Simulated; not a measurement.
CdO (rock salt, space group No. 225) at seven volumes, plane-wave PAW HSE06, scaled uniformly. One row is withheld.

```json
[
 {"V (Å³/atom)": "11.853", "P (GPa)": "?", "gap on the k-mesh (eV)": "?"},
 {"V (Å³/atom)": "12.243", "P (GPa)": "10.37", "gap on the k-mesh (eV)": "1.07"},
 {"V (Å³/atom)": "12.634", "P (GPa)": "4.74", "gap on the k-mesh (eV)": "0.98"},
 {"V (Å³/atom)": "13.025", "P (GPa)": "-0.01", "gap on the k-mesh (eV)": "0.90"},
 {"V (Å³/atom)": "13.415", "P (GPa)": "-4.01", "gap on the k-mesh (eV)": "0.82"},
 {"V (Å³/atom)": "13.806", "P (GPa)": "-7.38", "gap on the k-mesh (eV)": "0.74"},
 {"V (Å³/atom)": "14.197", "P (GPa)": "-10.22", "gap on the k-mesh (eV)": "0.67"}
]
```

Problem. Fit the shown pressures and predict the withheld one.

Solution. P = (3/2)B₀(x^(7/2) − x^(5/2))[1 + (3/4)(B′ − 4)(x − 1)] with x = (V₀/V)^(2/3). Least squares on the six rows gives V₀ = 13.024 Å³/atom, B₀ = 145 GPa, B′ = 4.70. At V = 11.853, x = 1.0648 and P = 17.06 GPa. The run itself gave 17.06 GPa.

Problem. Do the same for the gap.

Solution. A parabola in y = ln(V/V₀) gives E_g = 0.90 + (-2.7)y + (1)y² eV; at y = -0.0942 that is 1.16 eV. The run gave 1.15 eV.

Space group Fm-3m (rock salt). The cell was relaxed with HSE06 under the symmetry of its start. The volume moved by 20 % from the start of the relaxation. Spin–orbit coupling is left out wherever it is not named.

Potentials: the later of the program's two PAW sets.
